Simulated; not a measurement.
**H in HfW2**

The calculation used an electronic-structure code, DFT PBE, scalar-relativistic, plane waves, PAW.

Plane waves to 420 eV, a k mesh through Γ of 8×8×8 on the computed 6-atom cell and Gaussian smearing (0.10 eV); no spin polarisation for the host; each changed cell takes a mesh and smearing chosen by its own gap and starts from the host's moments or customary ones, or runs without spin. Cells and atoms are relaxed to the nearest stationary point that keeps the symmetry of their start (forces under 0.02 to 0.04 eV/Å, stress under 0.1 to 0.2 GPa); energies are at zero smearing, without zero-point or thermal terms.

Relaxed host (gap on the mesh 0 eV):

```xyz
6
Lattice="0.0000 3.8099 3.8099 3.8099 0.0000 3.8099 3.8099 3.8099 0.0000" Properties=species:S:1:pos:R:3 pbc="T T T"
Hf    0.0000    0.0000    0.0000
Hf    1.9049    1.9049    1.9049
W     4.7624    4.7624    4.7624
W     4.7624    2.8574    2.8574
W     2.8574    2.8574    4.7624
W     2.8574    4.7624    2.8574
```

Cases: (1) 1 H in a 1×1×1 repeat of the cell, at (0.000 0.000 0.389) in fractions of that repeat, 1.75 Å from the nearest atom of the relaxed host; (2) 1 H in a 1×1×1 repeat of the cell, at (0.389 0.389 0.389) in fractions of that repeat, 1.81 Å from the nearest atom of the relaxed host; (3) 2 H in a 1×1×1 repeat of the cell, at (0.500 0.500 0.500), (0.750 0.750 0.750) in fractions of that repeat, 1.65 Å from the nearest atom of the relaxed host; (4) 1 H in a 1×1×1 repeat of the cell, at (0.500 0.500 0.500) in fractions of that repeat, 1.65 Å from the nearest atom of the relaxed host.

The table gives the energy per H taken from half an H2 molecule (negative: uptake is favourable), the swelling and the final surroundings.

```csv
case,formula,energy per H (eV),ΔV (%),principal strains (%),nearest host atoms of the first H
1,Hf2HW4,-0.06,+2.0,+0.9 +0.9 +0.3,4 (HfW) from 1.89 Å
2,Hf2HW4,0.24,+2.9,+1.1 +1.1 +0.7,4 (HfW) from 1.87 Å
3,HfHW2,1.44,+10.0,+3.2 +3.2 +3.2,4 (W) from 1.70 Å
4,Hf2HW4,1.04,+5.5,+1.8 +1.8 +1.8,4 (W) from 1.75 Å
```

Each ion keeps what symmetry its start has, so a lower place off a symmetric site can be missed, above all for H.

Relaxed structure of case 1, the lowest per ion:

```
Hf W H
1.0
    -0.00018    3.84281    3.84215
     3.84281   -0.00018    3.84215
     3.82756    3.82756    0.01504
Hf W H
2 4 1
Direct
  0.99919 0.99919 0.99533
  0.25590 0.25590 0.25019
  0.62116 0.62116 0.63148
  0.12360 0.61592 0.63529
  0.62458 0.62458 0.12781
  0.61592 0.12360 0.63529
  0.00964 0.00964 0.36350
```

Spin-orbit coupling is left out.

Cost: 5 runs of about 15 core-minutes in all, on Arm Neoverse V2 (shared hosts).